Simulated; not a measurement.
According to PBE (plane waves, PAW), In₂Au in the fluorite or antifluorite type structure (Fm-3m) relaxes to a = 6.691 Å. Au has 8 nearest neighbours from 2.90 Å (cubic). Against the elements it lies at -244 meV/atom, with no fitted shifts.

Electronic character: metallic (no gap).

The workflow started from a Materials Project entry (that database holds measured and hypothetical structures alike); the Crystallography Open Database files this formula in space group No. 225, but the cells were not matched. Its standing as an ambient phase is unchecked. The cell was relaxed with PBE under the symmetry of its start; whether a distortion lowers the energy is not shown. The references are the lowest solids computed at this level, not always the standard phases. Scalar-relativistic: spin–orbit coupling is off unless named, which matters more the heavier the elements.

Potentials: the earlier of the program's two PAW sets.
